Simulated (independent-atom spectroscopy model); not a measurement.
**Fe₂CoO₄: microprobe k-ratios**

Material: Fe₂CoO₄, density 5.173 g/cm³ (from a DFT-relaxed cell). Simulated microprobe data: single-scattering Monte Carlo (8000 tracks, Dirac elastic cross sections, Joy-Luo stopping), k-ratios against notional pure-element standards, absorption on the way out, no fluorescence or Coster-Kronig feeding. H to Be give no line. Absorption of lines under 1 keV comes from tables that are poor there, so their k-ratios are uncertain by tens of per cent; lines near an edge of the matrix are ill-defined too.

Input settings:

```yaml
task: "epma"
elements: ["Fe", "Co", "O"]
counts: [2, 1, 4]
density: 5.173   # g/cm^3
beam_energy: 15.0   # keV
take_off_angle: 52.5   # deg
```

Beam 15 keV at normal incidence, take-off angle 52.5°.

```csv
line,mass share (%),k-ratio,k / mass fraction,escaping fraction,mean depth (nm)
Fe Kα,47.6,0.444,0.93,0.99,250
Co Kα,25.1,0.230,0.92,0.99,230
O Kα,27.3,0.227,0.83,0.52,370
```

Run: 0.56 s of CPU time on 1 thread of Intel(R) Xeon(R) Processor @ 2.60GHz (shared host), peak memory 0.87 GiB. The time includes the standards where they had not yet been cached.
